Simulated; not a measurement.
A starting guess for Sc:

```xyz
2
Lattice="3.3100 0.0000 0.0000 -1.6550 2.8665 0.0000 0.0000 0.0000 5.2761" Properties=species:S:1:pos:R:3 pbc="T T T"
Sc     0.0000     1.9110     3.9571
Sc     1.6550     0.9555     1.3190
```

Problem. What pressure does PBE (plane waves, PAW) find here?

Solution. -0.8 GPa.

Problem. Cell and atoms are relaxed under the start's symmetry. What changes?

Solution. The volume shrinks by 1.6 % and the energy changes by -3 meV/atom; space group P6_3/mmc. Structure at the end of this first relaxation, on a coarse k-mesh:
```xyz
2
Lattice="3.3186 0.0000 0.0000 -1.6593 2.8740 0.0000 0.0000 0.0000 5.1647" Properties=species:S:1:pos:R:3 pbc="T T T"
Sc     0.0000     1.9160     3.8735
Sc     1.6593     0.9580     1.2912
```

The cell was relaxed with PBE under the symmetry of its start. The run is not spin-polarised.

Potentials: the earlier of the program's two PAW sets.
